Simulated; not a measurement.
Monolayer RuF₂ (1H MX2-type, P-6m2 in the vacuum cell, 3 atoms) under equal strain ε along x and y, atoms relaxed, r²SCAN+D4 in a plane-wave PAW code. Strained cells keep size and symmetry, so buckling is not allowed; words on stability below refer to the unstrained layer.

```csv
ε (%),tension xx (N/m),gap on the k-mesh (eV)
-4,-3.95,1.21
-2,-1.81,1.33
0,-0.01,1.27
2,1.05,1.18
4,?,?
```

Question: Fit the shown tensions and predict the withheld one.

Answer: A parabola gives σ = -0.07 + 70.5ε + (-675)ε² N/m, whose slope estimates C11 + C12. At ε = 0.04 that is 1.67 N/m. The run itself gave 2.92 N/m.

Question: Do the same for the gap, with a straight line.

Answer: E_g = 1.24 + (-0.75)ε eV gives 1.21 eV. The run gave 0.86 eV, so a line does not hold over the range.

The layer was typed in or built on a layer type; whether it exists free-standing was not checked. The r²SCAN+D4 relaxation kept the symmetry of its start; its stability against distortions is not shown here. Spin order of the final state: ferromagnetic, chosen from 2 collinear starts compared on coarse meshes (ties went to the first, and starts can fall back to one state), not a proven ground state. Other orbital occupations within this spin state were not tried. No Hubbard U is applied. Scalar-relativistic: spin–orbit coupling is off unless named, which matters more the heavier the elements.

Potentials: the later of the program's two PAW sets.
